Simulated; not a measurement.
YPt3:
```
YPt3
1.0
    4.03189     0.00000     0.00000
    0.00000     4.03189     0.00000
    0.00000     0.00000     4.03189
Y Pt
1 3
Direct
  0.00000   0.00000   0.00000
  0.50000   0.50000   0.00000
  0.00000   0.50000   0.50000
  0.50000   0.00000   0.50000
```

Relaxed with LDA. Special points in fractions of this cell's reciprocal vectors: Γ (0.000, 0.000, 0.000); X (0.000, 0.500, 0.000); M (0.500, 0.500, 0.000); R (0.500, 0.500, 0.500).

Problem. List the band energies nearest the Fermi level at these points for LDA in a plane-wave PAW code.

Solution. In eV from the Fermi level; about four levels below and three above (degenerate sets whole), none deeper than 8.9 eV; points with the same levels are listed once.

```json
[
 {"k": "Γ", "below": "-2.71 -2.71 -2.71 -1.00 -1.00 -0.06", "above": "0.42 0.42 0.42"},
 {"k": "X", "below": "-1.97 -1.86 -1.86 -0.78", "above": "0.42 2.28 2.28"},
 {"k": "M", "below": "-2.22 -2.22 -1.69 -1.55 -1.12", "above": "1.92 1.92 3.30 3.30"},
 {"k": "R", "below": "-0.31 0.00 0.00 0.00", "above": "1.42 1.42 1.42"}
]
```

Space group Pm-3m (Cu3Au type). The workflow started from a Materials Project entry (that database holds measured and hypothetical structures alike); the Crystallography Open Database files this formula in space group No. 221, but the cells were not matched. Its standing as an ambient phase is unchecked. Symmetry was held in the LDA relaxation; whether a distortion lowers the energy is not shown. The run is not spin-polarised. Spin–orbit coupling is left out wherever it is not named.

Potentials: the later of the program's two PAW sets.
